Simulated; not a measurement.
TiSnO:
Space group P4/nmm, origin choice 1 (No. 129); a = b = 3.917 Å, c = 6.752 Å, α = β = γ = 90.00°

| atom | site | symmetry | x | y | z |
|---|---|---|---|---|---|
| Ti | 2c | 4mm | 0.5000 | 0.0000 | 0.3304 |
| Sn | 2a | -4m2 | 0.0000 | 0.0000 | 0.0000 |
| O | 2c | 4mm | 0.0000 | 0.5000 | 0.4109 |

This is the PBEsol-relaxed structure.

Task: All from the unnamed program at the PBEsol level (PAW), unless another level is named. Predict the highest zone-centre frequency.

Result: 687 cm^-1.

Task: Next, the bulk modulus (Birch–Murnaghan fit)?

Result: 48.1 GPa.

The start of the workflow was typed in or built on a structure type; neither database checked (COD, Materials Project) lists it. Whether it is the stable phase at ambient conditions was not checked. The cell was relaxed with PBEsol under the symmetry of its start. At this level the phase is dynamically unstable (imaginary phonons). The workflow began spin-polarised and lost its moments. As this level gives no gap, phonon frequencies hold no LO–TO term and depend on the k-mesh and smearing (Fermi–Dirac, 0.1 eV here). Scalar-relativistic: spin–orbit coupling is off unless named, which matters more the heavier the elements.

Potentials: the earlier of the program's two PAW sets. The files were generated under PBE; for other functionals the program regenerates the frozen cores, and for LDA and PBEsol the local potential too.
